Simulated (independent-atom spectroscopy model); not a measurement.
X-ray reflectivity of Ti / VO₂ / Al₂O₃

Simulated: specular X-ray reflectivity by Parratt recursion with Névot-Croce roughness and Henke factors; no beam divergence or background; θ is the grazing angle of incidence, not 2θ. Photon energy 8047.8 eV; layers from the top.

```tsv
layer	density (g/cm³)	thickness (nm)	roughness of its top (nm)
Ti	4.44	1.79	0.24
VO₂	4.11	1.76	0.21
Al₂O₃	3.95	substrate	0.53
```

```
θ (°)  log₁₀ R
  0.1    -0.02
 0.15    -0.03
  0.2    -0.04
 0.25    -0.07
  0.3    -0.59
 0.35    -1.21
  0.4    -1.57
 0.45    -1.84
  0.5    -2.05
 0.55    -2.24
  0.6    -2.39
 0.65    -2.54
  0.7    -2.66
 0.75    -2.78
  0.8    -2.89
 0.85    -2.99
  0.9    -3.09
 0.95    -3.18
    1    -3.28
 1.05    -3.36
  1.1    -3.45
 1.15    -3.54
  1.2    -3.62
 1.25    -3.71
  1.3    -3.79
 1.35    -3.86
  1.4    -3.94
 1.45    -4.01
  1.5    -4.09
 1.55    -4.16
  1.6    -4.22
 1.65    -4.29
  1.7    -4.35
 1.75    -4.41
  1.8    -4.47
 1.85    -4.53
  1.9    -4.59
 1.95    -4.65
    2    -4.71
 2.05    -4.77
```

The reflectivity stays below one half from 0.3° on. Away from its ends the grid shows no minima deeper than 0.02 in log₁₀ R, and log₁₀ R is -4.8 at 2.05°.
